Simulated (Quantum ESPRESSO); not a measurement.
# Quadrupole interaction in VBiO$_{4}$

```
BiVO4
1.0
   -3.65150     3.65150     3.29200
    3.65150    -3.65150     3.29200
    3.65150     3.65150    -3.29200
Bi V O
2 2 8
Direct
  0.75000   0.25000   0.50000
  0.00000   0.00000   0.00000
  0.50000   0.50000   0.00000
  0.25000   0.75000   0.50000
  0.14997   0.33190   0.81807
  0.08190   0.76383   0.68193
  0.51383   0.33190   0.18193
  0.08190   0.39997   0.31807
  0.60003   0.91810   0.68193
  0.66810   0.85003   0.18193
  0.23617   0.91810   0.31807
  0.66810   0.48617   0.81807
```
The cell was made here from an entry of the Crystallography Open Database (unchecked): atoms relaxed with PBE in the measured cell (PBE without dispersion, pw.x of a modified build of Quantum ESPRESSO, symmetry kept).  Stability against distortions was not tested. The run has no spin polarisation.

Principal values are ordered |Vxx| ≤ |Vyy| ≤ |Vzz|, η = (Vxx − Vyy)/Vzz, and C_Q = eQVzz/h is given by its size. Cores are frozen. Against all-electron runs on small test molecules, this scheme's |Vzz| missed by −2 to +6 % on O. Bi, V had no test against all-electron runs. Spin–orbit coupling is left out, a limit on Bi.

Quadrupole moments taken as inputs (sizes, barn, from the tables of PySCF and pymatgen): ²⁰⁹Bi 0.516, ⁵¹V 0.052, ¹⁷O 0.0256.

Problem. What do the calculations give at each independent site (field gradients by PBE PAW (JTH datasets; density from pw.x of Quantum ESPRESSO, gradients reconstructed from it by a script), 22.5 Ha, k-mesh 5×5×5 through Γ)?

Solution. 
```
site                            site symmetry  Vzz (10²¹ V/m²)   η_Q  ∣C_Q∣ (MHz)
------------------------------  -------------  ---------------  ----  -----------
Bi (atoms 1, 2)                          -4m2            12.54  0.00  156 (²⁰⁹Bi)
V (atoms 3, 4)                           -4m2            -3.47  0.00   4.37 (⁵¹V)
O (atoms 5, 6, 7, 8, 9, 10, …)              m            -3.44  0.58   2.13 (¹⁷O)
```
